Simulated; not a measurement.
One stationary structure of Ru. All values below come from PBEsol (plane waves to 420 eV, PAW, scalar-relativistic).

```
CELL_PARAMETERS angstrom
      2.67833     0.00000     0.00000
     -1.33917     2.31950     0.00000
      0.00000     0.00000     8.60860
ATOMIC_POSITIONS crystal
  Ru 0.00000 0.00000 0.00000
  Ru 0.00000 0.00000 0.50000
  Ru 0.33333 0.66667 0.25000
  Ru 0.66667 0.33333 0.75000
```

Question: Determine the symmetry and give the standard cell with its independent sites.

Answer: Space group P6₃/mmc (No. 194); a = 2.6783 Å, b = 2.6783 Å, c = 8.6086 Å, α = 90.00°, β = 90.00°, γ = 120.00°

```tsv
atom	site	symmetry	x	y	z
Ru	2a	-3m.	0.0000	0.0000	0.0000
Ru	2c	-6m2	0.3333	0.6667	0.2500
```

This is the AFLOW prototype A_hP4_194_ac (A3', as in La).

Question: Give the shortest distances between elements (the closest pairs, up to four, under 3.6 Å).

Answer: Ru–Ru 2.65 Å.

```json
{
 "volume_per_atom": "13.37 Å³",
 "band_gap": "no gap (metallic)",
 "Density of states at the Fermi level": "about 1.2 states/eV/atom (0.05 eV Fermi–Dirac broadening, 20×20×6 k-mesh)"
}
```

No spin polarisation in the result.

The run could not lose the symmetry of its start, so the end can be a saddle point.

All atoms sit on sites fixed by symmetry, so only the cell could relax.

The relaxed structure here is a generated cell of Ru: the first start was made by placing the elements on the sites of a structure type, and the end was not matched to a known phase here, so it may be hypothetical. A known form of Ru has the same space group but another cell.
